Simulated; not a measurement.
MnPt₃ (Cu3Au type, Pm-3m), r²SCAN (plane waves, PAW), all energies at zero smearing, with the estimated change up to a 700 eV cutoff added, with one set of potentials and settings (totals compare only within such a set). Cell of 4 atoms (1 Mn, 3 Pt): -41516.428 eV.

```json
[
 {"element": "Mn", "reference phase": "Cmcm, 4 atoms in the cell, spin-polarised", "E (eV/atom)": "-3904.0010"},
 {"element": "Pt", "reference phase": "Fm-3m, 1 atoms in the cell", "E (eV/atom)": "-12536.7848"}
]
```

Formation energy per atom, worked out: (-41516.428 − 1×(-3904.0010) − 3×(-12536.7848))/4 = -0.518 eV/atom (-50 kJ per mol of atoms), at 0 K, without zero-point energy or fitted corrections.

The first step of the workflow began from a Materials Project structure, measured or hypothetical; the Crystallography Open Database files this formula in space group No. 221, but the cells were not matched. Whether it is the stable phase at ambient conditions was not checked. Symmetry was held in the r²SCAN relaxation; its stability against distortions is not shown here. Magnetic state: ferromagnetic, chosen from 4 collinear starts compared on coarse meshes (ties went to the first, and starts can fall back to one state), not a proven ground state. Other orbital occupations within this spin state were not tried. The references are the lowest solids computed at this level, not always the standard phases. The manganese reference at this level is an antiferromagnetic Cmcm phase, not α-Mn (plain r²SCAN puts it about 0.13 eV/atom below the α-Mn state found). Spin–orbit coupling is left out wherever it is not named.

Potentials: the later of the program's two PAW sets.
